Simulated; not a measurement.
## Ba: computed property card

Ba:
```yaml
crystal:
  lattice:
    - [3.44634, -2.44633, 0.00000]
    - [3.44634, 2.44633, 0.00000]
    - [0.00000, 0.00000, 6.90187]
  atoms:
    - { symbol: Ba, position: [0.74993, 0.25007, 0.25000] }
    - { symbol: Ba, position: [0.25007, 0.74993, 0.75000] }
```

Space group I4/mmm (No. 139), nearly bcc (W type); conventional cell a = b = 4.8771 Å, c = 4.8927 Å, α = β = γ = 90.00°.

Method: the unnamed program at the PBEsol level (PAW). Geometry: relaxed at this level of theory. Other levels are named where they apply.

**Cell and energy**

| Property | Value |
|---|---|
| Volume per atom | 58.19 Å³ |
| Density | 3.92 g/cm³ |

**Electronic structure**

| Quantity | Result |
|---|---|
| Electronic character | metallic (no gap) |
| Density of states at the Fermi level | 1.2 states/eV per atom (mean over ±0.08 eV) |
| Gap with spin–orbit coupling | none (metallic) |

**Mechanics**

| Item | Result |
|---|---|
| Bulk modulus (Birch–Murnaghan fit) | 9.3 GPa |
| Pressure derivative B′ | 2.7 |

**Phonons**

| Quantity | Result |
|---|---|
| Highest frequency at Γ of the two-atom cell (a zone-boundary mode of bcc, point N, folded to Γ) | 79 cm^-1 |
| Stability at Γ of the two-atom cell | no imaginary mode |

The cell lies within 0.08 Å of space group Im-3m (bcc (W type)), so the lower symmetry may be a remainder of the relaxation. The cell was relaxed with PBEsol under the symmetry of its start. As this level gives no gap, phonon frequencies hold no LO–TO term and depend on the k-mesh and smearing (Fermi–Dirac, 0.1 eV here). Point labels and valley counts follow the cell and symmetry of the run, lower than the named group. Axis ratios of metals converge slowly with the k-mesh, so a and c are less sure than the volume. Scalar-relativistic: spin–orbit coupling is off unless named, which matters more the heavier the elements.

Potentials: the earlier of the program's two PAW sets. The files were generated under PBE; for other functionals the program regenerates the frozen cores, and for LDA and PBEsol the local potential too.
